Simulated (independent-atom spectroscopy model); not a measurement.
**Cs₆Cr₂O₇: microprobe k-ratios**

Material: Cs₆Cr₂O₇, density 4.783 g/cm³ (from a DFT-relaxed cell). k-ratios are calculated against notional pure-element standards by Monte Carlo with 8000 tracks; absorption is included, secondary fluorescence is not, and H to Be give no line. Absorption of lines under 1 keV comes from tables that are poor there, so their k-ratios are uncertain by tens of per cent; lines near an edge of the matrix are ill-defined too.

Input settings:

```yaml
task: "epma"
elements: ["Cs", "Cr", "O"]
counts: [6, 2, 7]
density: 4.783   # g/cm^3
beam_energy: 25.0   # keV
take_off_angle: 40   # deg
```

Beam 25 keV at normal incidence, take-off angle 40°.

```
 line  mass share (%)  k-ratio  k / mass fraction  escaping fraction  mean depth (nm)
Cs Lα            78.7    0.757               0.96               0.85              790
Cr Kα            10.3   0.0843               0.82               0.73              770
 O Kα            11.1   0.0163               0.15               0.05              930
```

Run: 1.4 s of CPU time on 1 thread of Intel(R) Xeon(R) Processor @ 2.60GHz (shared host), peak memory 0.87 GiB. The time includes the standards where they had not yet been cached.
